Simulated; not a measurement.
# SnO2 with sulfur replacing O: gradients before and after relaxing the atoms

Start: a supercell of SnO2 (rutile type, P4_2/mnm) built from a refined structure from the COD, with all atoms left at the host's positions.

Space group Pmm2 (No. 25); a = 6.7005, b = 9.5595, c = 6.7005 Å.

| site | Wyckoff | site symmetry | x | y | z |
| --- | --- | --- | --- | --- | --- |
| Sn1 | 1a | mm2 | 0.0000 | 0.0000 | 0.0000 |
| Sn2 | 2g | m.. | 0.0000 | 0.3333 | 0.0000 |
| Sn4 | 1c | mm2 | 0.5000 | 0.0000 | 0.5000 |
| Sn5 | 2h | m.. | 0.5000 | 0.3333 | 0.5000 |
| Sn7 | 2g | m.. | 0.0000 | 0.1667 | 0.5000 |
| Sn8 | 1b | mm2 | 0.0000 | 0.5000 | 0.5000 |
| Sn10 | 2h | m.. | 0.5000 | 0.1667 | 0.0000 |
| Sn11 | 1d | mm2 | 0.5000 | 0.5000 | 0.0000 |
| S | 1a | mm2 | 0.0000 | 0.0000 | 0.3071 |
| O14 | 2g | m.. | 0.0000 | 0.3333 | 0.3071 |
| O16 | 1c | mm2 | 0.5000 | 0.0000 | 0.8071 |
| O17 | 2h | m.. | 0.5000 | 0.3333 | 0.8071 |
| O19 | 4i | 1 | 0.3071 | 0.1667 | 0.5000 |
| O20 | 2f | .m. | 0.3071 | 0.5000 | 0.5000 |
| O22 | 4i | 1 | 0.8071 | 0.1667 | 0.0000 |
| O23 | 2f | .m. | 0.8071 | 0.5000 | 0.0000 |
| O25 | 1a | mm2 | 0.0000 | 0.0000 | 0.6929 |
| O26 | 2g | m.. | 0.0000 | 0.3333 | 0.6929 |
| O28 | 1c | mm2 | 0.5000 | 0.0000 | 0.1929 |
| O29 | 2h | m.. | 0.5000 | 0.3333 | 0.1929 |

One atom of each set is listed; the run and its k-mesh use a cell of 36 atoms with edges of 6.70, 6.70, 9.56 Å.

Method: Kohn–Sham DFT, PBE, plane waves and PAW, scalar-relativistic, 420 eV cutoff, Γ-centred 3×3×2 k-points, Fermi–Dirac smearing 0.01 eV.

The largest force at the start is 9.0 eV/Å. Relaxing the ions at fixed cell moves them by 0.260 Å at most (atom 1, Sn) and 0.104 Å rms.

```tsv
site	moved (Å)	first shell before	first shell after	V_zz before (10²¹ V/m²)	η before
Sn1	0.260	5 O at 2.05–2.06 Å, 1 S at 2.06 Å	5 O at 1.90–2.09 Å, 1 S at 2.22 Å	-15.22	0.68
Sn2	0.036	6 O at 2.05–2.06 Å	6 O at 2.02–2.05 Å	-5.68	0.87
Sn4	0.004	6 O at 2.05–2.06 Å	6 O at 2.05–2.08 Å	-5.83	0.80
Sn7	0.195	5 O at 2.05–2.06 Å, 1 S at 2.05 Å	5 O at 1.98–2.06 Å, 1 S at 2.31 Å	-16.97	0.10
Sn10	0.023	6 O at 2.05–2.06 Å	6 O at 2.05–2.08 Å	-5.62	0.91
Sn11	0.069	6 O at 2.05–2.06 Å	6 O at 2.04–2.06 Å	-5.70	0.87
S	0.097	3 Sn at 2.05–2.06 Å	3 Sn at 2.22–2.31 Å	-12.12	0.05
O14	0.003	3 Sn at 2.05–2.06 Å	3 Sn at 2.02–2.04 Å	-10.22	0.18
O22	0.168	3 Sn at 2.05–2.06 Å	3 Sn at 2.05–2.09 Å	-10.12	0.16
O28	0.013	3 Sn at 2.05–2.06 Å	3 Sn at 2.05–2.08 Å	-10.25	0.10
```

(1) How do the gradients change?

Answers

(1) 

| site | V_zz after | η after | change of V_zz |
| --- | --- | --- | --- |
| Sn1 | -21.0 | 0.47 | -5.74 |
| Sn2 | -5.38 | 0.68 | +0.30 |
| Sn4 | 7.26 | 0.11 | – |
| Sn7 | -10.42 | 0.41 | +6.55 |
| Sn10 | 6.18 | 0.40 | – |
| Sn11 | 5.14 | 0.83 | – |
| S | -14.52 | 0.17 | -2.40 |
| O14 | -10.01 | 0.39 | +0.21 |
| O22 | -10.16 | 0.24 | -0.04 |
| O28 | -10.95 | 0.21 | -0.70 |

The largest change of V_zz along a kept axis is on Sn7, from -16.97 to -10.42. In per cent, |V_zz| changes by -39 to +38 on Sn, +20 on S, -2 to +7 on O (all sites that start above 0.5, bar those whose gradient vanishes or changes sign or whose main axis turns by over 40°). Where |V_zz| stays above 0.1 and the axes keep their order, η moves most on Sn7, from 0.10 to 0.41. On Sn4, Sn11, Sn10 the largest principal value lies along another axis in the second run, so the two V_zz can't be compared directly. The table leaves out 10 of the 20 sites, with |V_zz| up to 10.64; their tensors move by 1.59 at most along any direction. The statements above cover all sites. The host's own positions weren't relaxed first, so part of the change far from the defect can be the host's relaxation.

The defect repeats with the cell of 36 atoms, so it feels its images: sites between two images don't show the values beside a lone defect, and zeros or small values of η there can come from the images' arrangement. O and Sn carry a gradient in the pure host already, so the values there aren't the defect's effect alone.
Before: Without spin–orbit coupling (the program notes it for Sn) the gradients can shift by some per cent, and by up to a factor of two, as the program warns. The cell keeps the host's lattice, where the PBE pressure is 20 GPa. The neighbours have not yet relaxed around the defect (largest force 9.0 eV/Å), so the values at and beside it are those of a strained start, not of the defect in a real crystal.
After: The relaxation keeps the site symmetry mm2 of the start, so the impurity can move only along its axis; a start off the site could end lower. Without spin–orbit coupling (the program notes it for Sn) the gradients can shift by some per cent, and by up to a factor of two, as the program warns. The cell keeps the host's lattice, where the PBE pressure is 17 GPa.

Cost: of two timed runs behind this (inputs of 36 atoms), the shorter took 2.3 min of wall time and the longer 8.2 min, on one thread of Arm Neoverse V1. Launch command: `dft run input.yaml --threads 1 --pin off --max-ram 3072MiB --backend cpu --events-out ev --progress --plain --runs-dir out`. The machines were shared, and the program was a development build.
